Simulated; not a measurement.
## In₃SbAs₂ and its competing phases

Computed with DFT PBE, scalar-relativistic, plane waves, PAW. All cells share a 420 eV cutoff and Γ-centred k meshes spaced at most about 0.3 Å⁻¹ (about 0.25 or finer for metals, 2π included). No spin polarisation.

The zero of energy is the elements' standard structures at the same level; no fitted shifts are applied.

These are static total energies at zero pressure. These runs have no spin–orbit coupling, which can matter for Sb. The reference form of As is held partly by dispersion forces, which this level lacks.

The competitors are the elements and 9 reference phases of this chemical system (from databases or known types, among them In2Sb, In2SbAs, In3As, In3Sb, In5Sb3, InAs, InSb, InSb3), relaxed at the same level; other known phases may be missing.

The candidate was reached from: Sb and As ordered on wurtzite sites.

```xyz
12
Lattice="4.4721 0.0000 0.0000 -2.2360 3.8729 0.0000 0.0000 0.0000 22.0621" Properties=species:S:1:pos:R:3 pbc="T T T"
In    2.2360    1.2910    3.5424
In    2.2360    1.2910   11.0321
In    2.2360    1.2910   18.5359
In    0.0000    2.5820    0.0010
In    0.0000    2.5820    7.5048
In    0.0000    2.5820   14.5734
Sb    2.2360    1.2910    6.4155
Sb    0.0000    2.5820   17.4466
As    2.2360    1.2910   13.7272
As    2.2360    1.2910   21.2177
As    0.0000    2.5820    2.6961
As    0.0000    2.5820   10.1866
```

Task: Into what would it decompose?

Result: Its formation energy is -0.174 eV/atom. The lowest competing mixture at this composition is this:

```
phase      space group  source  share of atoms  ΔE_f (eV/atom)
 InAs  F-43m (No. 216)     COD          0.6667          -0.244
 InSb  F-43m (No. 216)     COD          0.3333          -0.128
```

The mixture lies at -0.205 eV/atom, and the candidate lies 31 meV/atom above it (32 meV/atom from unrounded values). The candidate matches no cell in the subsets of the Crystallography Open Database and the Materials Project at hand. That margin is within the range where metastable phases are often made. Whether it is a true minimum wasn't tested by phonons.
